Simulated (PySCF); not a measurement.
What different calculations give for Cl2OTa (SMILES [O]=[Ta]([Cl])[Cl], multiplicity 2)

| quantity | value | level | conditions |
|---|---|---|---|
| dipole moment | 1.76 D | M06-2X/def2-TZVPD, PySCF | [1] |
| dipole moment | 1.59 D | PBE/def2-TZVPD, PySCF | [2] |
| dipole moment | 1.66 D | r2SCAN/def2-TZVPD, PySCF | [2] |
| mean static polarisability | 69.3 bohr³ | M06-2X/def2-TZVPD, PySCF | [1] |
| mean static polarisability | 76.0 bohr³ | PBE/def2-TZVPD, PySCF | [2] |
| mean static polarisability | 73.0 bohr³ | r2SCAN/def2-TZVPD, PySCF | [2] |

[1] gas phase, geometry PBE0-D3(BJ)/def2-SVP. [2] gas phase, geometry B3LYP-D3(BJ)/def2-SVP.

Read each number with its level of theory.
